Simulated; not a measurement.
Input file for the program:

Input:
```yaml
crystal:
  lattice:
    - [3.2429998335, 0.0, 0.0]
    - [-1.6214999168, 2.8085202403, 0.0]
    - [0.0, 0.0, 32.0]
  periodic: [true, true, false]
  atoms:
    - { symbol: Be, position: [0.6666666667, 0.3333333333, 0.4582568] }
    - { symbol: Si, position: [0.0, 0.0, 0.5] }
    - { symbol: Be, position: [0.3333333333, 0.6666666667, 0.5417432] }
kpoints:
  mp_grid: { grid: [12, 12, 1] }
basis: { xc_grid: 2 }
hamiltonian:
  xc: pbe
  pseudopotentials: { kind: paw }
scf:
  occupations: { method: gaussian, width: 0.05 }
relax:
  f_tol: 0.02
  max_steps: 150
  cell: {}
output:
  eigenvalues: true
```

Output (shortened):

```
Pseudopotential: Be, paw, valence charge 2
Pseudopotential: Si, paw, valence charge 4
Functional definition: PBE
Crystal: 3 atoms, lattice volume = 291.457 Å³
Basis set: ecut = 420 eV, 5819 PW (Γ), exchange–correlation on 48×48×432 points (8 copies of the dense FFT grid, shifted against one another)
Bands: 8, of which v1, the nominal top of the filled ones, is band 4 counted from 1 (3 counted from 0)
Symmetry: 12 space group operations
Space group: P-3m1 (ITA 164), of the structure as read, at distance tolerance 6.6e-5 Å
k-points: 19 of 144
SCF 1 converged in 8 iterations: F = -817.464257 eV  dr2 = 1.19e-11
relax step   1: F+E_penalty+E_count = -817.46425742 eV  Δ(F+E_penalty+E_count) = +0.000e0 eV  max|allowed force component| = 3.331e-1 eV/Å  Δτ_max = 0.0000 Å  P = -2.671 N/m  Ω = 291.457 Å³  fix = [c, alpha, beta]  reactions: c  0.000 N/m  (8 SCF iters, dr2 …
Crystal: 3 atoms, lattice volume = 283.066 Å³
Basis set: ecut = 420 eV, 5591 PW (Γ), exchange–correlation on 48×48×432 points (8 copies of the dense FFT grid, shifted against one another)
SCF 2 converged in 6 iterations: F = -817.506500 eV  dr2 = 1.25e-8
relax step   2: F+E_penalty+E_count = -817.50650012 eV  Δ(F+E_penalty+E_count) = -4.224e-2 eV  max|allowed force component| = 4.597e-2 eV/Å  Δτ_max = 0.0201 Å  P = -1.489 N/m  Ω = 283.066 Å³  energy of the carried Pulay correction = +1.634e-4 eV  fix = [c, …
Crystal: 3 atoms, lattice volume = 266.849 Å³
Basis set: ecut = 420 eV, 5183 PW (Γ), exchange–correlation on 48×48×432 points (8 copies of the dense FFT grid, shifted against one another)
the search or the solves at the SCF's close seem to have found levels that the self-consistency loop had missed (the run counts 1) …
SCF 3 converged in 7 iterations: F = -817.537238 eV  dr2 = 5.17e-11
relax step   3: F+E_penalty+E_count = -817.53723847 eV  Δ(F+E_penalty+E_count) = -3.074e-2 eV  max|allowed force component| = 1.914e-1 eV/Å  Δτ_max = 0.0230 Å  P = -0.046 N/m  Ω = 266.849 Å³  energy of the carried Pulay correction = +4.930e-4 eV  fix = [c, …
Crystal: 3 atoms, lattice volume = 254.950 Å³
Basis set: ecut = 420 eV, 4943 PW (Γ), exchange–correlation on 48×48×432 points (8 copies of the dense FFT grid, shifted against one another)
SCF 4 converged in 9 iterations: F = -817.582231 eV  dr2 = 4.40e-13
relax step   4: F+E_penalty+E_count = -817.58223068 eV  Δ(F+E_penalty+E_count) = -4.499e-2 eV  max|allowed force component| = 5.007e-1 eV/Å  Δτ_max = 0.0520 Å  P = -1.367 N/m  Ω = 254.950 Å³  energy of the carried Pulay correction = +7.474e-4 eV  fix = [c, …
Crystal: 3 atoms, lattice volume = 228.944 Å³
Basis set: ecut = 420 eV, 4475 PW (Γ), exchange–correlation on 48×48×432 points (8 copies of the dense FFT grid, shifted against one another)
SCF 5 converged in 10 iterations: F = -818.039792 eV  dr2 = 2.26e-11
relax step   5: F+E_penalty+E_count = -818.03979216 eV  Δ(F+E_penalty+E_count) = -4.576e-1 eV  max|allowed force component| = 1.100e0 eV/Å  Δτ_max = 0.1397 Å  P = -6.474 N/m  Ω = 228.944 Å³  energy of the carried Pulay correction = +1.344e-3 eV  fix = [c, …
Crystal: 3 atoms, lattice volume = 206.336 Å³
Basis set: ecut = 420 eV, 4049 PW (Γ), exchange–correlation on 48×48×432 points (8 copies of the dense FFT grid, shifted against one another)
the last iteration of the SCF fills more bands at one k-point than at another …
SCF 6 converged in 9 iterations: F = -818.742166 eV  dr2 = 8.88e-14
relax step   6: F+E_penalty+E_count = -818.74216563 eV  Δ(F+E_penalty+E_count) = -7.024e-1 eV  max|allowed force component| = 5.365e-1 eV/Å  Δτ_max = 0.1958 Å  P = -10.327 N/m  Ω = 206.336 Å³  energy of the carried Pulay correction = +1.914e-3 eV  fix = [c, …
Crystal: 3 atoms, lattice volume = 182.937 Å³
Basis set: ecut = 420 eV, 3677 PW (Γ), exchange–correlation on 48×48×432 points (8 copies of the dense FFT grid, shifted against one another)
SCF 7 converged in 8 iterations: F = -819.301460 eV  dr2 = 1.14e-10
relax step   7: F+E_penalty+E_count = -819.30145970 eV  Δ(F+E_penalty+E_count) = -5.593e-1 eV  max|allowed force component| = 3.127e-1 eV/Å  Δτ_max = 0.1466 Å  P = -8.965 N/m  Ω = 182.937 Å³  energy of the carried Pulay correction = +2.560e-3 eV  fix = [c, …
Crystal: 3 atoms, lattice volume = 161.317 Å³
Basis set: ecut = 420 eV, 3041 PW (Γ), exchange–correlation on 48×48×432 points (8 copies of the dense FFT grid, shifted against one another)
SCF 8 converged in 9 iterations: F = -819.568371 eV  dr2 = 1.82e-7
relax step   8: F+E_penalty+E_count = -819.56837091 eV  Δ(F+E_penalty+E_count) = -2.669e-1 eV  max|allowed force component| = 2.131e-2 eV/Å  Δτ_max = 0.1311 Å  P = +0.032 N/m  Ω = 161.317 Å³  energy of the carried Pulay correction = +3.215e-3 eV  fix = [c, …
Crystal: 3 atoms, lattice volume = 161.312 Å³
SCF 9 converged in 6 iterations: F = -819.568496 eV  dr2 = 1.02e-9
relax step   9: F+E_penalty+E_count = -819.56849560 eV  Δ(F+E_penalty+E_count) = -1.247e-4 eV  max|allowed force component| = 5.214e-4 eV/Å  Δτ_max = 0.0060 Å  P = -0.023 N/m  Ω = 161.312 Å³  energy of the carried Pulay correction = +3.216e-3 eV  fix = [c, …
Crystal: 3 atoms, lattice volume = 161.312 Å³
Basis set: ecut = 420 eV, 3041 PW (Γ), exchange–correlation on 36×36×432 points (8 copies of the dense FFT grid, shifted against one another)
SCF 10 converged in 6 iterations: F = -819.567826 eV  dr2 = 6.33e-12
relax step  10: F+E_penalty+E_count = -819.56782600 eV  Δ(F+E_penalty+E_count) = +6.696e-4 eV  max|allowed force component| = 5.230e-4 eV/Å  Δτ_max = 0.0000 Å  P = -0.037 N/m  Ω = 161.312 Å³  fix = [c, alpha, beta]  reactions: c  0.000 N/m  stress off target …
SCF converged after 6 iterations
Free energy (F): -819.567826 eV
Harris-Foulkes:  -819.567826 eV  (|F-HF|=4.21e-12)
Internal energy: -819.567826 eV  (E = F + TS)
E sigma→0 (E₀):  -819.567826 eV
Fermi energy:    -4.600716 eV
--- Per-component energies (eV) ---
  E_band       = -78.378439
  E_kinetic    = 81.670253
  E_local      = -7170.605838  (includes V_loc(G=0)·N_el)
  E_nonlocal   = 34.229237
  E_hartree    = 3534.710218
  E_xc         = -94.438621
  E_vxc        = -88.033537  (∫ρ·V_xc dr)
  E_paw        = -631.587291  (= ΣΔE_a)
  E_vpaw       = -5.059041  (= ΣTr[D̂ρ^β])
  E_aug_tail   = 0.000006  (compensation charges beyond the density's cutoff)
  E_ewald      = 3426.454211
  E_smearing   =  0.000000  (= −TS)
  E_closure    = 0.000000  (closes the sum)
  Σ components = -819.567826   (vs F -819.567826, Δ=0.00e0)
--- Forces (eV/Å), atoms counted from 1 ---
  atom   1  Be     0.00000000     0.00000000     0.00052303
  atom   2  Si     0.00000000     0.00000000     0.00000000
  atom   3  Be     0.00000000     0.00000000    -0.00052303
  max |Σ_I F_I| component: 1.39e-17 eV/Å
--- 2D stress c σ (N/m, compression-positive) ---
       -0.036681       0.000000       0.000000
        0.000000      -0.036681       0.000000
        0.000000       0.000000       0.000000
  P = ½ c Tr σ = -0.0367 N/m
--- Band table (eV; the first three rows and the last of 19) ---
  k-point 0: bands = ["-19.3870", "-13.6886", "-9.8554", "-7.6355", "-3.6157", "-0.5425 (-0.5453°)", "-0.1013", "0.6195"]
  k-point 1: bands = ["-19.1606", "-13.4918", "-9.6798", "-7.4268", "-3.4065", "-0.3194 (-0.3220°)", "0.1342", "0.8505"]
  k-point 2: bands = ["-18.4837", "-12.9029", "-9.1593", "-6.8055", "-2.7965", "0.3279 (0.3261°)", "0.8325", "1.5204"]
  k-point 18: bands = ["-9.3392", "-9.3392", "-7.9755", "-5.5473", "-3.9736", "-3.9736", "-1.0311", "0.6761"]
  ° read free of the cell's end (the report's vacuum.weakly_bound_levels)
--- Relaxed structure (9 steps of the walk, 9 accepted, 1 SCFs on fresh bases) ---
  F+E_penalty+E_count = -819.56782600 eV   max|allowed force component| = 5.230e-4 eV/Å   (the final SCF, on the basis selected at the relaxed cell)
  cell:  # Å, volume = 161.3122 Å³
    - [2.412644646979062, 2.147621539414189e-11, -7.610580297099611e-81]
    - [-1.2063223235081297, 2.089411554577669, 9.930832516342306e-81]
    - [-7.509669503913725e-80, 6.979381987549883e-80, 32.0]
  atoms:
    - { symbol: Be, position: [0.6666666666666667, 0.3333333333333333, 0.4371898982279726] }
    - { symbol: Si, position: [0.0, 0.0, 0.5] }
    - { symbol: Be, position: [0.3333333333333334, 0.6666666666666666, 0.5628101017720274] }
```

Cost: very roughly 60 core-seconds on shared cores.

The layer was typed in or built on a layer type; whether it exists free-standing was not checked. The cell was relaxed with PBE under the symmetry of its start; whether a distortion lowers the energy is not shown.

Potentials: the later of the program's two PAW sets.

The program is a plane-wave DFT code.
